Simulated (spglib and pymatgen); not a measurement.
**HfSeS structure problem**

```cif
data_HfSSe
_chemical_formula_sum 'Hf1 Se1 S1'
_space_group_name_H-M_alt 'P3m1'
_space_group_IT_number 156
_space_group_name_Hall 'P 3 -2"'
_cell_length_a 3.70204
_cell_length_b 3.70204
_cell_length_c 6.28316
_cell_angle_alpha 90.000
_cell_angle_beta 90.000
_cell_angle_gamma 120.000
loop_
_atom_site_label
_atom_site_type_symbol
_atom_site_symmetry_multiplicity
_atom_site_Wyckoff_symbol
_atom_site_fract_x
_atom_site_fract_y
_atom_site_fract_z
_atom_site_occupancy
Hf1 Hf 1 a 0.00000 0.00000 0.98812 1
Se1 Se 1 b 0.33333 0.66667 0.24248 1
S1 S 1 c 0.66667 0.33333 0.76939 1
```

### Question
List the strongest reflections for neutron radiation (λ = 1.5401 Å).

### Answer
Simulated powder pattern, neutron, λ = 1.5401 Å (kinematic, ideal powder, no thermal factors, coherent scattering alone; the 30 strongest lines at most, above 1 %, up to 2θ = 90°):

| 2θ (°) | I/Imax (%) | hkl |
|---|---|---|
| 14.08 | 47 | (0001) |
| 27.80 | 10 | (1 0 -1 0) |
| 28.38 | 1.4 | (0002) |
| 31.29 | 100 | (0 1 -1 1)+(1 0 -1 1) |
| 40.14 | 80 | (0 1 -1 2)+(1 0 -1 2) |
| 43.14 | 4.7 | (0003) |
| 49.17 | 51 | (1 1 -2 0) |
| 51.40 | 25 | (1 1 -2 1) |
| 52.10 | 42 | (1 0 -1 3)+(0 1 -1 3) |
| 57.42 | 2.9 | (2 0 -2 0) |
| 57.74 | 2.4 | (1 1 -2 2) |
| 58.71 | 12 | (0004) |
| 59.44 | 33 | (2 0 -2 1)+(0 2 -2 1) |
| 65.27 | 36 | (2 0 -2 2)+(0 2 -2 2) |
| 66.17 | 6.8 | (0 1 -1 4)+(1 0 -1 4) |
| 67.45 | 14 | (1 1 -2 3) |
| 74.45 | 25 | (0 2 -2 3)+(2 0 -2 3) |
| 75.58 | 3.1 | (0005) |
| 78.91 | 3.7 | (2 1 -3 0) |
| 80.03 | 47 | (1 1 -2 4) |
| 80.66 | 44 | (1 2 -3 1)+(2 1 -3 1) |
| 82.32 | 19 | (0 1 -1 5)+(1 0 -1 5) |
| 85.86 | 52 | (1 2 -3 2)+(2 1 -3 2) |
| 86.68 | 5.0 | (2 0 -2 4)+(0 2 -2 4) |

Coordinates from mp-1224282 of the Materials Project (computed, not measured). (spglib and pymatgen; tolerance 0.01 Å.)
